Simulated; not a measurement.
Ti₂Si₆Mo and its competing phases

Theory: DFT PBE, scalar-relativistic, plane waves, PAW. All cells share a 420 eV cutoff and Γ-centred k meshes spaced at most about 0.3 Å⁻¹ (about 0.25 or finer for metals, 2π included). No spin polarisation.

Formation energies are uncorrected and refer to the elements' standard structures at the same level.

All energies are static (0 K, no zero-point motion).

The competitors are the elements and 14 reference phases of this chemical system (from databases or known types, among them Si2Mo, Si2Mo3, Si3Mo5, SiMo, SiMo3, Ti3Si, Ti5Si, Ti5Si3), relaxed at the same level; other known phases may be missing.

The candidate was reached from: Ti/Mo ordered on a cell of Si2Mo.

```xyz
9
Lattice="-1.5752 4.0648 4.9413 1.5752 -4.0648 4.9413 1.5752 4.0648 -4.9413" Properties=species:S:1:pos:R:3 pbc="T T T"
Ti    0.0000    0.0000    6.6029
Ti    0.0000    0.0000    3.2798
Si    1.5752    1.3488    1.6057
Si    0.0000    5.4439    0.0000
Si    1.5752    1.3488   -1.6057
Si    0.0000    2.7160    6.5471
Si    0.0000    2.6857    0.0000
Si    0.0000    2.7160    3.3356
Mo    0.0000    0.0000    0.0000
```

Question: Is it stable, and against what?

Answer: Not stable. Its formation energy is -0.427 eV/atom. The lowest competing mixture at this composition is this:

```csv
phase,space group,source,share of atoms,ΔE_f (eV/atom)
Si2Mo,I4/mmm (No. 139),COD,0.3333,-0.494
TiSi2,Cmcm (No. 63),Materials Project,0.6667,-0.566
```

The mixture lies at -0.542 eV/atom, and the candidate lies 115 meV/atom above it (116 meV/atom from unrounded values). The candidate matches no cell in the subsets of the Crystallography Open Database and the Materials Project at hand. It is metastable at best. Whether it is a true minimum wasn't tested by phonons.
